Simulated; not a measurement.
# TlS and its competing phases

Computed with DFT PBE, scalar-relativistic, plane waves, PAW. All cells share a 420 eV cutoff and Γ-centred k meshes spaced at most about 0.3 Å⁻¹ (about 0.25 or finer for metals, 2π included). No spin polarisation.

Formation energies are uncorrected and refer to the elements' standard structures at the same level.

These are static total energies at zero pressure. No dispersion correction is applied, so the spacing and binding between layers, chains or molecules are poorly described (Tl2S R3). Spin–orbit coupling, which can matter for Tl, is left out. In TlS F-43m an odd number of electrons in the primitive cell allows no gap without spin; a larger cell or a magnetic state could open one. The reference form of S is held partly by dispersion forces, which this level lacks.

The competitors are the elements and 4 reference phases of this chemical system (from databases or known types: Tl2S, Tl2S5, Tl4S3, TlS), relaxed at the same level; other known phases may be missing.

The candidate was reached from: ZnS type (F-43m).

```yaml
crystal:
  lattice:
    - [0.00000, 3.23918, 3.23918]
    - [3.23918, 0.00000, 3.23918]
    - [3.23918, 3.23918, 0.00000]
  atoms:
    - { symbol: Tl, position: [0.25000, 0.25000, 0.25000] }
    - { symbol: S, position: [0.00000, 0.00000, 0.00000] }
```

Problem. Where does it stand against these competitors?

Solution. Not stable. Its formation energy is -0.101 eV/atom. The lowest competing mixture at this composition is this:

```csv
phase,space group,source,share of atoms,ΔE_f (eV/atom)
S,-,element,0.2500,-0.0011
Tl2S,R3 (No. 146),Materials Project,0.7500,-0.353
```

The lowest database cell of S (-0.0011) lies slightly below the reference, hence the non-zero entry.

The mixture lies at -0.265 eV/atom, and the candidate lies 164 meV/atom above it. The candidate matches no cell in the subsets of the Crystallography Open Database and the Materials Project at hand. It is metastable at best. Whether it is a true minimum wasn't tested by phonons. The Crystallography Open Database lists this formula in another space group (No. 140). It has the zinc blende type.
